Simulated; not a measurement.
Task: CoPdO₂ in space group R-3m (No. 166; Co on 3b, Pd on 3a, O on 6c) is relaxed with the unnamed program at the PBE level (PAW). What lattice parameters of the conventional cell result?

Result: a = 2.862 Å, c = 17.839 Å.

Task: Give the free coordinates with the occupied sites.

Result: In one choice of origin and axes:

```tsv
atom	site	symmetry	x	y	z
Co	3b	-3m	0.0000	0.0000	0.5000
Pd	3a	-3m	0.0000	0.0000	0.0000
O	6c	3m	0.0000	0.0000	0.1128
```

Task: Is it a metal or does it have a gap at this level?

Result: No gap at this level.

Symmetry was held in the PBE relaxation. The workflow began spin-polarised and lost its moments. No Hubbard U is applied. The compound may be a true metal, but semilocal functionals without U, or a wrong spin order, can also close a gap. Scalar-relativistic: spin–orbit coupling is off unless named, which matters more the heavier the elements.

Potentials: the earlier of the program's two PAW sets.
